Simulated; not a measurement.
Problem. Name crystals whose computed values (the unnamed program at the PBEsol level (PAW)) fall in these windows: B₀ by P(V) fit (GPa) 120 to 150; highest Γ mode, no LO–TO term (cm⁻¹) 910 to 1200.

Solution. 

```json
[
 {"crystal": "Zr3HRh, Pm-3m (Rh on 1a, Zr on 3c, H on 1b)", "B₀ by P(V) fit (GPa)": "137", "highest Γ mode, no LO–TO term (cm⁻¹)": "1097"}
]
```
Others may fit too.

Typed or built starts, not in the databases checked: Zr3HRh, Pm-3m (Rh on 1a, Zr on 3c, H on 1b). Unstable at this level: Zr3HRh, Pm-3m (Rh on 1a, Zr on 3c, H on 1b). The cell was relaxed under the symmetry of its start. Named crystals with no word on spin ran without spin polarisation. Spin–orbit coupling is left out wherever it is not named.

Potentials: the earlier of the program's two PAW sets. The files were generated under PBE; for other functionals the program regenerates the frozen cores, and for LDA and PBEsol the local potential too.
